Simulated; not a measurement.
Relaxed-ion elastic tensor of ZnSe (zinc blende, F-43m) in GPa (Voigt order), PBEsol (plane waves, PAW); density 5.36 g/cm³, 22.35 Å³ per atom.

```
      1     2     3     4     5     6
-  ----  ----  ----  ----  ----  ----
1  89.1  53.2  53.2   0.0   0.0   0.0
2  53.2  89.1  53.2   0.0   0.0   0.0
3  53.2  53.2  89.1   0.0   0.0   0.0
4   0.0   0.0   0.0  39.7   0.0   0.0
5   0.0   0.0   0.0   0.0  39.7   0.0
6   0.0   0.0   0.0   0.0   0.0  39.7
```

Is the crystal mechanically stable?

Yes: the smallest eigenvalue of C is 35.9 GPa.

Work out the Voigt, Reuss and Hill averages.

K_V = 65.2, K_R = 65.2, K_H = 65.2; G_V = 31.0, G_R = 26.7, G_H = 28.9 GPa.

Give Young's modulus, Poisson's ratio, Pugh's ratio and the universal anisotropy index.

E = 9KG/(3K + G) = 75.5 GPa; ν = 0.31; K/G = 2.26 (ductile by the Pugh limit of 1.75); A_U = 5G_V/G_R + K_V/K_R − 6 = 0.80.

Estimate the sound speeds and the Debye temperature.

v_l = √((K + 4G/3)/ρ) = 4400 m/s, v_t = √(G/ρ) = 2320 m/s, mean 2590 m/s; Θ = (h/k)(3n/4πV)^(1/3) v_m = 274 K.

Give the Zener ratio and Young's modulus along [100], [110] and [111].

A = 2C44/(C11 − C12) = 2.21; 1/E = S11 − 2(S11 − S12 − S44/2)Γ with Γ = 0, 1/4, 1/3 gives 49.3, 79.1, 99.0 GPa.

Symmetry was held in the PBEsol relaxation.

Potentials: the earlier of the program's two PAW sets. The files were generated under PBE; for other functionals the program regenerates the frozen cores, and for LDA and PBEsol the local potential too.
